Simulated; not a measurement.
Si:
```xyz
2
Lattice="0.0000 2.7199 2.7199 2.7199 0.0000 2.7199 2.7199 2.7199 0.0000" Properties=species:S:1:pos:R:3 pbc="T T T"
Si     2.7199     2.7199     2.7199
Si     4.0799     4.0799     4.0799
```

This is the HSE06-relaxed structure.

Question: All from the unnamed program at the HSE06 level (PAW), unless another level is named. Estimate the smallest direct gap on the standard path.

Answer: 3.31 eV.

Question: Next, the band gap?

Answer: 1.14 eV (indirect).

Question: Next, the valence-band maximum?

Answer: at Γ.

Question: What about the conduction-band minimum?

Answer: on the Γ–X line, 84 % of the way from Γ (6 equivalent valleys).

Space group Fd-3m (diamond). Symmetry was held in the HSE06 relaxation. The hybrid was solved on a coarse mesh, the path and, where they were found, the r²SCAN edge points; its band edges are the extreme levels among these.

Potentials: the later of the program's two PAW sets.
